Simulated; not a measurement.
Q: Monolayer BaS (P-3m1 in the vacuum cell, 4 atoms; Ba with 4 neighbours, S with 4 neighbours) is relaxed with r²SCAN+D4 (plane waves, PAW). What in-plane lattice and thickness result?

A: a = 5.256 Å; 3.13 Å between the outermost nuclei.

Band gap: 3.24 eV (indirect). Valence-band maximum: at K. Conduction-band minimum: at Γ. Ionisation potential (Kohn–Sham): 4.28 eV. Electron affinity (Kohn–Sham): 1.04 eV. Electron effective mass, in the valley at Γ: 0.58 mₑ. Hole effective mass, in the valley at K: 1.4 mₑ. Hole effective mass with spin–orbit coupling, in the valley at K: 1.4 mₑ. Gap with spin–orbit coupling: 3.23 eV.

The layer was typed in or built on a layer type; whether it exists free-standing was not checked. Symmetry was held in the r²SCAN+D4 relaxation; its stability against distortions is not shown here. Spin–orbit coupling is left out wherever it is not named.

Potentials: the later of the program's two PAW sets.
